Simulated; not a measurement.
Data:

CaGaN:
```cif
data_Ca2Ga2N2
_chemical_formula_sum 'Ca2 Ga2 N2'
_space_group_name_H-M_alt 'P 1'
_space_group_IT_number 1
_cell_length_a 3.55833
_cell_length_b 3.55833
_cell_length_c 7.51257
_cell_angle_alpha 90.000
_cell_angle_beta 90.000
_cell_angle_gamma 90.000
loop_
_space_group_symop_operation_xyz
  'x, y, z'
loop_
_atom_site_label
_atom_site_type_symbol
_atom_site_fract_x
_atom_site_fract_y
_atom_site_fract_z
_atom_site_occupancy
Ca1 Ca 0.50000 0.00000 0.64872 1
Ca2 Ca 0.00000 0.50000 0.35128 1
Ga1 Ga 0.00000 0.50000 0.91740 1
Ga2 Ga 0.50000 0.00000 0.08260 1
N1 N 0.00000 0.50000 0.67230 1
N2 N 0.50000 0.00000 0.32770 1
```

This is the r²SCAN-relaxed structure.

**Question.** All from r²SCAN in a plane-wave PAW code, unless another level is named. Estimate the electronic character.

**Answer.** metallic (no gap).

**Question.** Give the density of states at the Fermi level.

**Answer.** 0.14 states/eV per atom (mean over ±0.08 eV).

**Question.** Next, the formation energy from the elements (no fitted shifts)?

**Answer.** -0.86 eV/atom.

Space group P4/nmm. The first step of the workflow began from a Materials Project structure, measured or hypothetical; the Crystallography Open Database files this formula in space group No. 129, but the cells were not matched. Its standing as an ambient phase is unchecked. Symmetry was held in the r²SCAN relaxation; its stability against distortions is not shown here. The references are the lowest solids computed at this level, not always the standard phases (solids in place of the gases). Scalar-relativistic: spin–orbit coupling is off unless named, which matters more the heavier the elements.

Potentials: the later of the program's two PAW sets.
